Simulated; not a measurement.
CdTe:
```cif
data_CdTe
_chemical_formula_sum 'Cd1 Te1'
_space_group_name_H-M_alt 'P 1'
_space_group_IT_number 1
_cell_length_a 4.24096
_cell_length_b 4.24096
_cell_length_c 4.24096
_cell_angle_alpha 60.000
_cell_angle_beta 60.000
_cell_angle_gamma 60.000
loop_
_space_group_symop_operation_xyz
  'x, y, z'
loop_
_atom_site_label
_atom_site_type_symbol
_atom_site_fract_x
_atom_site_fract_y
_atom_site_fract_z
_atom_site_occupancy
Cd1 Cd 0.00000 0.00000 0.00000 1
Te1 Te 0.50000 0.50000 0.50000 1
```

Relaxed with PBEsol.

### Question
Which orbitals make up the states near the Fermi level in DFT-PBEsol with PAW potentials?

### Answer
Within 0.5 eV of the Fermi level: Te 5p 81 %, Cd 5s 11 %. Projections are on Löwdin-orthogonalised atomic valence shells; empty p or d shells of many metals are not among them.

### Question
Tabulate the density of states.

### Answer
States/eV per cell of 2 atoms, in 0.25 eV bins, energy from the Fermi level.

| E (eV) | total | Te 5p | Cd 5s | Cd 4d |
|---|---|---|---|---|
| -7.85 | 1.70 | 0.06 | 0.01 | 1.42 |
| -7.60 | 1.25 | 0.03 | 0.01 | 0.99 |
| -7.35 | 0.13 | 0.00 | 0.00 | 0.10 |
| -7.10 | 0.00 | 0.00 | 0.00 | 0.00 |
| -6.85 | 0.00 | 0.00 | 0.00 | 0.00 |
| -6.60 | 0.00 | 0.00 | 0.00 | 0.00 |
| -6.35 | 0.00 | 0.00 | 0.00 | 0.00 |
| -6.10 | 0.00 | 0.00 | 0.00 | 0.00 |
| -5.85 | 0.00 | 0.00 | 0.00 | 0.00 |
| -5.60 | 0.00 | 0.00 | 0.00 | 0.00 |
| -5.35 | 0.19 | 0.11 | 0.07 | 0.01 |
| -5.10 | 0.58 | 0.33 | 0.21 | 0.03 |
| -4.85 | 0.83 | 0.48 | 0.29 | 0.03 |
| -4.60 | 1.21 | 0.70 | 0.41 | 0.04 |
| -4.35 | 1.63 | 1.01 | 0.47 | 0.05 |
| -4.10 | 1.58 | 1.11 | 0.32 | 0.04 |
| -3.85 | 0.62 | 0.38 | 0.15 | 0.02 |
| -3.60 | 0.59 | 0.39 | 0.13 | 0.02 |
| -3.35 | 0.78 | 0.56 | 0.13 | 0.02 |
| -3.10 | 0.84 | 0.65 | 0.12 | 0.02 |
| -2.85 | 0.93 | 0.75 | 0.10 | 0.02 |
| -2.60 | 1.02 | 0.84 | 0.09 | 0.02 |
| -2.35 | 1.18 | 1.01 | 0.08 | 0.02 |
| -2.10 | 1.43 | 1.26 | 0.07 | 0.03 |
| -1.85 | 1.38 | 1.21 | 0.05 | 0.03 |
| -1.60 | 1.35 | 1.19 | 0.04 | 0.03 |
| -1.35 | 1.33 | 1.18 | 0.03 | 0.03 |
| -1.10 | 1.33 | 1.18 | 0.04 | 0.03 |
| -0.85 | 1.34 | 1.18 | 0.05 | 0.04 |
| -0.60 | 1.37 | 1.20 | 0.06 | 0.04 |
| -0.35 | 1.33 | 1.15 | 0.07 | 0.04 |
| -0.10 | 1.33 | 1.15 | 0.08 | 0.04 |
| 0.15 | 0.37 | 0.24 | 0.10 | 0.01 |
| 0.40 | 0.21 | 0.07 | 0.12 | 0.00 |
| 0.65 | 0.26 | 0.08 | 0.13 | 0.00 |
| 0.90 | 0.31 | 0.10 | 0.16 | 0.00 |
| 1.15 | 0.37 | 0.12 | 0.18 | 0.00 |
| 1.40 | 0.44 | 0.14 | 0.20 | 0.00 |
| 1.65 | 0.52 | 0.17 | 0.23 | 0.00 |
| 1.90 | 0.62 | 0.21 | 0.26 | 0.00 |
| 2.15 | 0.77 | 0.26 | 0.31 | 0.01 |
| 2.40 | 1.14 | 0.41 | 0.45 | 0.01 |
| 2.65 | 0.90 | 0.27 | 0.32 | 0.00 |
| 2.90 | 1.00 | 0.22 | 0.28 | 0.00 |
| 3.15 | 0.66 | 0.14 | 0.19 | 0.00 |
| 3.40 | 0.34 | 0.06 | 0.08 | 0.00 |
| 3.65 | 0.49 | 0.05 | 0.05 | 0.00 |
| 3.90 | 0.63 | 0.05 | 0.05 | 0.00 |
| 4.15 | 1.10 | 0.07 | 0.07 | 0.00 |
| 4.40 | 1.35 | 0.05 | 0.04 | 0.00 |
| 4.65 | 1.53 | 0.06 | 0.04 | 0.00 |

Space group Fm-3m (rock salt). This is a known high-pressure phase of the composition, computed here at zero pressure and temperature. The cell was relaxed with PBEsol under the symmetry of its start; whether a distortion lowers the energy is not shown. Spin–orbit coupling is left out wherever it is not named.

Potentials: the earlier of the program's two PAW sets. The files were generated under PBE; for other functionals the program regenerates the frozen cores, and for LDA and PBEsol the local potential too.
